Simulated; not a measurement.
AlInAs2 in space group P-4m2 (No. 115; Pearson symbol tP12) at seven volumes, r²SCAN in a plane-wave PAW code, shape and atoms relaxed at each. One row is withheld.

| V (Å³/atom) | P (GPa) |
|---|---|
| 23.230 | 7.71 |
| 23.996 | 4.71 |
| 24.762 | 2.16 |
| 25.528 | 0.00 |
| 26.293 | ? |
| 27.059 | -3.39 |
| 27.825 | -4.71 |

Task: Fit the shown pressures and predict the withheld one.

Result: Third-order Birch–Murnaghan: P = (3/2)B₀(x^(7/2) − x^(5/2))[1 + (3/4)(B′ − 4)(x − 1)] with x = (V₀/V)^(2/3). Least squares on the six rows gives V₀ = 25.528 Å³/atom, B₀ = 66.22 GPa, B′ = 4.45. At V = 26.293, x = 0.9805 and P = -1.83 GPa. The run itself gave -1.84 GPa.

The start of the workflow was typed in or built on a structure type; neither database checked (COD, Materials Project) lists it. Its standing as an ambient phase is unchecked. The r²SCAN relaxation kept the symmetry of its start; its stability against distortions is not shown here.

Potentials: the earlier of the program's two PAW sets. The files were generated under PBE; for other functionals the program regenerates the frozen cores, and for LDA and PBEsol the local potential too.
